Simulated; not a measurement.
Theory: DFT PBE, scalar-relativistic, plane waves, PAW. The final run on the 10-atom cell used 420 eV, a Γ-centred 8×8×4 mesh, 0.02 eV smearing and no spin polarisation.

Formation energies are uncorrected and count from the elements' standard states at the same level.

**Question.** Find a candidate orthorhombic semiconductor that holds Zr and 2 more elements, with a gap near 0.9 eV, a formation energy near −0.84 eV/atom and about 11 Å³ per atom, in a cell of 10 atoms.

**Answer.** ZrAlN3, space group Cmc2_1 (No. 36). Zr has 7 N at 2.25–2.35 Å and 2 Al at 3.13 Å; around Al lie 5 N at 1.85–1.99 Å, 2 N at 3.08 Å and 2 Zr at 3.13 Å; N on a site of symmetry 1 has 1 N at 1.49 Å, 2 Al at 1.91–1.99 Å and 2 Zr at 2.25–2.33 Å; N on a site of symmetry m is surrounded by 1 Al at 1.85 Å and 3 Zr at 2.26–2.35 Å.

```
Zr Al N
1.0
     1.95104   -2.77521    0.00000
     1.95104    2.77521    0.00000
     0.00000    0.00000   10.42871
Zr Al N
2 2 6
Direct
  0.57118 0.42882 0.73645
  0.42882 0.57118 0.23645
  0.98411 0.01589 0.00408
  0.01589 0.98411 0.50408
  0.49602 0.88631 0.59096
  0.04236 0.95764 0.32756
  0.95764 0.04236 0.82756
  0.88631 0.49602 0.09096
  0.50398 0.11369 0.09096
  0.11369 0.50398 0.59096
```

| Item | Value |
| --- | --- |
| Volume per atom | 11.29 Å³ |
| Density | 4.71 g/cm³ |
| Formation energy | −0.840 eV/atom |
| Gap on the 8×8×4 mesh of the 10-atom cell | 0.89 eV |

It was reached by relaxing an invented guess, and it needn't be the stable form of this composition. The answer needn't be unique; the calculation gave this one.

Kohn–Sham gaps at this level usually fall short of measured ones. This cell was reached by moving the atoms of another relaxed cell at random and relaxing again, last within the group found; it had no such test of its own.

Wall-clock times with 10 atoms in the input, where recorded: PBE single point, 7.4 s; PBE cell relaxation (3 runs), 18 s to 6.4 min each. They ran on one thread of Intel Xeon at 2.7 GHz. Launch command: `dft run input.yaml --threads 1 --pin off --max-ram 2560MiB --backend cpu --events-out ev --progress --plain --runs-dir out`. Each time covers all that its run computed. The hosts were shared, so the times are rough. The program was a development build.
